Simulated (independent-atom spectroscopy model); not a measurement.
**X-ray reflectivity of NiO / Pt / PbS / Al₂O₃**

Simulated: specular X-ray reflectivity by Parratt recursion with Névot-Croce roughness and Henke factors; no beam divergence or background; θ is the grazing angle of incidence, not 2θ. Photon energy 10000 eV; layers from the top.

| layer | density (g/cm³) | thickness (nm) | roughness of its top (nm) |
| --- | --- | --- | --- |
| NiO | 6.63 | 39.2 | 0.62 |
| Pt | 18.38 | 52.7 | 0.48 |
| PbS | 7.1 | 5.42 | 0.6 |
| Al₂O₃ | 3.95 | substrate | 0.75 |

```
θ (°)  log₁₀ R
 0.06    -0.02
 0.07    -0.02
 0.08    -0.02
 0.09    -0.02
  0.1    -0.03
 0.11    -0.03
 0.12    -0.03
 0.13    -0.04
 0.14    -0.04
 0.15    -0.04
 0.16    -0.05
 0.17    -0.05
 0.18    -0.06
 0.19    -0.06
  0.2    -0.07
 0.21    -0.08
 0.22    -0.08
 0.23    -0.09
 0.24    -0.10
 0.25    -0.12
 0.26    -0.14
 0.27    -0.17
 0.28    -0.22
 0.29    -0.32
  0.3    -0.51
 0.31    -0.56
 0.32    -0.64
 0.33    -1.19
 0.34    -1.22
 0.35    -0.69
 0.36    -0.67
 0.37    -0.98
 0.38    -2.03
 0.39    -1.10
  0.4    -0.72
 0.41    -0.69
 0.42    -0.92
 0.43    -1.52
 0.44    -1.68
 0.45    -1.26
```

The reflectivity stays below one half from 0.29° on. Away from its ends the grid shows 3 minima deeper than 0.02 in log₁₀ R, and log₁₀ R is -1.3 at 0.45°. Above the critical angle this step would barely resolve the fastest fringes.
